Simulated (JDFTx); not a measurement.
```json
{
  "surface": "Hg(1 0 -1 0)",
  "bulk": "Hg, P6/mmm, lattice of mp-10861 (not re-optimised)",
  "slab": "6 atoms in 6 planes, 1x1, 7.9 Å between the outermost planes",
  "in-plane cell": "3.185 × 5.467 Å, 17.41 Å²",
  "cell_height": "23.9 Å",
  "sampling": "6×4×1 k mesh, Fermi smearing 0.01 Ha, no spin polarisation"
}
```

Mercury is a liquid at ambient conditions; this is a crystal of it.

Computed with a modified build of JDFTx: PBE, GBRV ultrasoft potentials, plane waves to 20/100 Ha. Vacuum. The outer atoms relax from bulk positions, keeping the cell's symmetry; the lattice is not PBE's own optimum in this code, and that strain can shift the moves by a few hundredths of an ångström. Input:

```
lattice \
  6.0191934467 0.0000000000 0.0000000000 \
  0.0000000000 10.3305657488 0.0000000000 \
  0.0000000000 0.0000000000 45.1644543786
coords-type Lattice
ion Hg 0.5000000000 0.0000000000 -0.1650732580 1
ion Hg 0.0000000000 0.5000000000 -0.0990439550 0
ion Hg 0.5000000000 0.0000000000 -0.0330146520 0
ion Hg 0.5000000000 0.5000000000 0.0330146520 0
ion Hg 0.0000000000 0.0000000000 0.0990439550 0
ion Hg 0.5000000000 0.5000000000 0.1650732580 1
ion-species pseudo/hg_pbe_v1.upf
elec-cutoff 20 100
elec-ex-corr gga-PBE
coulomb-interaction Slab 001
coulomb-truncation-embed 0 0 0
kpoint-folding 6 4 1
elec-smearing Fermi 0.01
lcao-params 10
elec-n-bands 48
electronic-scf nIterations 100 energyDiffThreshold 1e-07
ionic-minimize nIterations 10 energyDiffThreshold 1e-5 knormThreshold 4e-4
dump-name vac.$VAR
dump End State Ecomponents EigStats BandEigs Forces ElecDensity IonicPositions Fillings Kpoints Dtot
```

Task: How far do the free atoms of the upper face move along the normal, and how much energy is released?

Result: Hg (atom 6) 0.08 Å (positive: outward). The free energy falls by 0.007 eV per cell, 3 mJ/m².
